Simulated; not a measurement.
SnS:
Space group Pnma (No. 62); a = 8.4351 Å, b = 3.9071 Å, c = 6.2597 Å, α = 90.00°, β = 90.00°, γ = 90.00°

```csv
atom,site,symmetry,x,y,z
Sn,4c,.m.,0.0141,0.7500,0.2362
S,4c,.m.,0.1747,0.2500,0.4160
```

Relaxed with r²SCAN.

Task: Decompose the optical modes at the zone centre into irreducible representations, and say which are infrared and Raman allowed.

Result: Point group mmm: Γ_opt = 4Ag + 2Au + 2B1g + 3B1u + 4B2g + B2u + 2B3g + 3B3u. Infrared: B1u, B2u, B3u. Raman: Ag, B1g, B2g, B3g.

Task: Assign frequencies (DFPT, the unnamed program at the r²SCAN level (PAW); without the LO–TO term).

Result: B3u 22, Ag 31, Au 39, B2g 66, B1u 69, B1g 73, B3g 76, Ag 115, B2g 120, B1u 177, B3u 183, B2u 184, Ag 204, B2g 204, Au 205, B1g 208, B3g 211, B3u 249, Ag 253, B1u 255, B2g 272 cm⁻¹.

Subscripts of B labels follow the axes of the standard setting.

Symmetry was held in the r²SCAN relaxation. The volume moved by 53 % from the start of the relaxation. Spin–orbit coupling is left out wherever it is not named.

Potentials: the later of the program's two PAW sets.
